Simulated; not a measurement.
HfSO in space group P2_13 (No. 198; Hf on 4a, S on 4a, O on 4a) at seven volumes, r²SCAN (plane waves, PAW), atoms relaxed in the fixed cubic cell at each. One row is withheld.

```json
[
 {"V (Å³/atom)": "13.901", "P (GPa)": "17.57", "gap on the k-mesh (eV)": "3.15"},
 {"V (Å³/atom)": "14.359", "P (GPa)": "?", "gap on the k-mesh (eV)": "?"},
 {"V (Å³/atom)": "14.817", "P (GPa)": "4.94", "gap on the k-mesh (eV)": "3.25"},
 {"V (Å³/atom)": "15.276", "P (GPa)": "0.01", "gap on the k-mesh (eV)": "3.29"},
 {"V (Å³/atom)": "15.734", "P (GPa)": "-4.18", "gap on the k-mesh (eV)": "3.32"},
 {"V (Å³/atom)": "16.192", "P (GPa)": "-7.71", "gap on the k-mesh (eV)": "3.35"},
 {"V (Å³/atom)": "16.651", "P (GPa)": "-10.68", "gap on the k-mesh (eV)": "3.38"}
]
```

Problem. Fit the shown pressures and predict the withheld one.

Solution. Third-order Birch–Murnaghan: P = (3/2)B₀(x^(7/2) − x^(5/2))[1 + (3/4)(B′ − 4)(x − 1)] with x = (V₀/V)^(2/3). Least squares on the six rows gives V₀ = 15.276 Å³/atom, B₀ = 150.6 GPa, B′ = 4.50. At V = 14.359, x = 1.0421 and P = 10.72 GPa. The run itself gave 10.75 GPa.

Problem. Do the same for the gap.

Solution. A parabola in y = ln(V/V₀) gives E_g = 3.29 + (1.2)y + (-2)y² eV; at y = -0.0619 the fit, with its coefficients unrounded, gives 3.20 eV. The run gave 3.21 eV.

The first step of the workflow began from a Materials Project structure, measured or hypothetical; the Crystallography Open Database copy checked does not list it. Its standing as an ambient phase is unchecked. The cell was relaxed with r²SCAN under the symmetry of its start; whether a distortion lowers the energy is not shown. The run is not spin-polarised. Spin–orbit coupling is left out wherever it is not named.

Potentials: the later of the program's two PAW sets.
